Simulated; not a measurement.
## YAl₂N₃ and its competing phases

All numbers below come from DFT PBE, scalar-relativistic, plane waves, PAW. All cells share a 420 eV cutoff and Γ-centred k meshes spaced at most about 0.3 Å⁻¹ (2π included). No spin polarisation.

Energies over the elements count from the elements' standard structures at the same level (N₂ as a molecule), with no fitted energy shifts.

These are static total energies at zero pressure.

The competitors are the elements and 11 reference phases of this chemical system (from databases or known types, among them AlN, Y2Al, Y2AlN3, Y3Al, Y3Al2, Y5Al3, YAl, YAl2), relaxed at the same level; other known phases may be missing.

The candidate was reached from: Y and Al ordered on zinc blende sites.

```yaml
crystal:
  lattice:
    - [-1.66271, 1.66271, 7.02010]
    - [1.66271, -1.66271, 7.02010]
    - [1.66271, 1.66271, -7.02010]
  atoms:
    - { symbol: Y, position: [0.00000, 0.00000, 0.00000] }
    - { symbol: Al, position: [0.67815, 0.67815, 0.00000] }
    - { symbol: Al, position: [0.32185, 0.32185, 0.00000] }
    - { symbol: N, position: [0.10491, 0.60491, 0.50000] }
    - { symbol: N, position: [0.39509, 0.89509, 0.50000] }
    - { symbol: N, position: [0.75000, 0.25000, 0.50000] }
```

Problem. Into what would it decompose?

Solution. Its formation energy is -1.198 eV/atom. The lowest competing mixture at this composition is this:

```json
{"phase": "AlN", "space group": "P6_3mc (No. 186)", "source": "COD", "share of atoms": "0.6667", "ΔE_f (eV/atom)": "-1.368"}
{"phase": "YN", "space group": "Fm-3m (No. 225)", "source": "textbook type", "share of atoms": "0.3333", "ΔE_f (eV/atom)": "-1.699"}
```

The mixture lies at -1.478 eV/atom, and the candidate lies 0.28 eV/atom above it. The candidate matches no cell in the subsets of the Crystallography Open Database and the Materials Project at hand. A phase this far over the hull is unlikely to be made.
